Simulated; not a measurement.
Hypothetical AlSiGeN (R3m), relaxed and computed with several functionals (plane waves, PAW). The PBEsol relaxation ended in a different, denser structure of the same symmetry, while r²SCAN and PBE share one structure. The PBEsol row's differences from the others therefore mostly reflect the structure, not the functional alone.

```json
[
 {"functional": "r²SCAN", "a (Å)": "…", "c (Å)": "…", "V (Å³/atom)": "…", "ΔH_f (eV/atom)": "…"},
 {"functional": "PBE", "a (Å)": "3.578", "c (Å)": "18.445", "V (Å³/atom)": "17.04", "ΔH_f (eV/atom)": "0.35"},
 {"functional": "PBEsol", "a (Å)": "2.943", "c (Å)": "22.883", "V (Å³/atom)": "14.30", "ΔH_f (eV/atom)": "0.10"}
]
```

Some entries are withheld; supply them.


- r²SCAN, a (Å): 3.553
- r²SCAN, c (Å): 18.211
- r²SCAN, V (Å³/atom): 16.59
- r²SCAN, ΔH_f (eV/atom): 0.37

Typed or built starts, not in the databases checked: AlSiGeN, R3m (Al on 3a, N on 3a, Ge on 3a, Si on 3a). All cells were relaxed under the symmetry of their starts (and spin orders); stability against distortions was not tested throughout. Scalar-relativistic: spin–orbit coupling is off unless named, which matters more the heavier the elements.

Potentials: the earlier of the program's two PAW sets. The files were generated under PBE; for other functionals the program regenerates the frozen cores, and for LDA and PBEsol the local potential too.

The program is a plane-wave DFT code.

Formation energies count from the lowest solids of the elements computed at the same level, not from gases.
